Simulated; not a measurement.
BaO₂ (MoSi2 or CaC2 type), relaxed with PBE (plane waves, PAW): a = b = 3.835 Å, c = 6.923 Å, α = β = γ = 90.00°.

```
Item            Result
--------------  ------
gap (eV)          2.31
ΔH_f (eV/atom)   -1.87
```

**Question.** The same phase is relaxed and computed with PBEsol in the same code. What are the cell and these values now?

**Answer.** a = b = 3.774 Å, c = 6.755 Å, α = β = γ = 90.00°.

- gap (eV): 2.06
- ΔH_f (eV/atom): -1.94

Standing as an ambient phase not checked: BaO2, MoSi2 or CaC2 type. All cells were relaxed under the symmetry of their starts (and spin orders); stability against distortions was not tested throughout. Spin–orbit coupling is left out wherever it is not named.

Potentials: the later of the program's two PAW sets.

The program is a plane-wave DFT code.

Formation energies count from the lowest solids of the elements computed at the same level, not from gases.
